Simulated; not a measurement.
LaTe3: La vacancy

All numbers are calculated (PBE, no spin polarisation, no spin-orbit coupling; PAW set soft_2, 420 eV, k-mesh 3×3×2 shifted by half a step), not measured.

The relaxed host crystal (no gap at this level of theory):

```xyz
8
Lattice="2.2168 -14.0438 0.0000 2.2168 14.0438 0.0000 0.0000 0.0000 4.4314" Properties=species:S:1:pos:R:3 pbc="T T T"
La    2.2168    9.1784    3.3236
La    2.2168   -9.1784    1.1079
Te    2.2168  -11.8073    3.3236
Te    2.2168   11.8073    1.1079
Te    2.2168   -2.2371    3.3236
Te    2.2168    2.2371    1.1079
Te    2.2168    5.7974    3.3236
Te    2.2168   -5.7974    1.1079
```

Supercell of 32 atoms, rows of the matrix [[0,0,-2],[2,2,0],[0,-1,0]] times the cell vectors; La vacancy at (0.173, 0.827, 0.750) in fractions of the cell above. Atoms are relaxed at the host's cell, from a start shaken by 0.05 Å near the defect. The cell loses 1 of its 8 La, so this is a heavily defective crystal.

Distances from the empty La site (Å), by shell of the perfect crystal:

```
shell      perfect crystal    relaxed, charge 0
 4 Te                 3.27                 3.28
 5 Te  3.43 (3.38 to 3.44)  3.35 (3.32 to 3.38)
```

| charge | gap of the cell on the mesh (eV) |
| --- | --- |
| 0 | 0.00 |

Formation energy of the neutral defect: 6.43 eV, taking atoms from and to the elements' standard states (no corrections for gases), so it belongs to those chemical potentials alone.

Relaxed cell at charge 0:

```
LaTe3 V_La charge 0
1.0
     0.0000    0.0000   -8.8628
     8.8671    0.0000    0.0000
    -2.2168  -14.0438    0.0000
La Te
7 24
Direct
  0.6251 0.0882 0.3494
  0.1252 0.5877 0.3487
  0.6251 0.5882 0.3489
  0.3733 0.4122 0.6523
  0.8758 0.4121 0.6522
  0.3733 0.9145 0.6521
  0.8758 0.9145 0.6521
  0.1245 0.4599 0.8378
  0.6245 0.4598 0.8380
  0.1245 0.9596 0.8379
  0.6245 0.9596 0.8378
  0.3756 0.0434 0.1683
  0.8757 0.0436 0.1690
  0.3723 0.5407 0.1575
  0.8786 0.5407 0.1575
  0.1255 0.2935 0.1660
  0.6255 0.2866 0.1570
  0.1255 0.7925 0.1669
  0.6255 0.7946 0.1571
  0.3746 0.2097 0.8381
  0.8743 0.2097 0.8380
  0.3745 0.7099 0.8381
  0.8746 0.7098 0.8380
  0.1246 0.1468 0.5858
  0.6245 0.1470 0.5871
  0.1246 0.6471 0.5870
  0.6245 0.6464 0.5853
  0.3750 0.3545 0.4138
  0.8748 0.3545 0.4138
  0.3748 0.8539 0.4137
  0.8749 0.8538 0.4137
```

Caveats: small supercell, so energies and levels can be off by tenths of an eV; one random start near the defect, so other minima are possible.

Wall time of the runs, where recorded: PBE single point (32 atoms), 20 s; PBE cell relaxation (8 atoms), 3.2 min; PBE relaxation (31 atoms), 6.7 min. They ran on 8 threads of Arm Neoverse V1. Launch command: `dft run input.yaml --threads 8 --pin off --max-ram 14336MiB --backend cpu --events-out ev --progress --plain --runs-dir out`. Each time covers all that its run computed. The machines were shared, so the times are rough. The program was a development build.
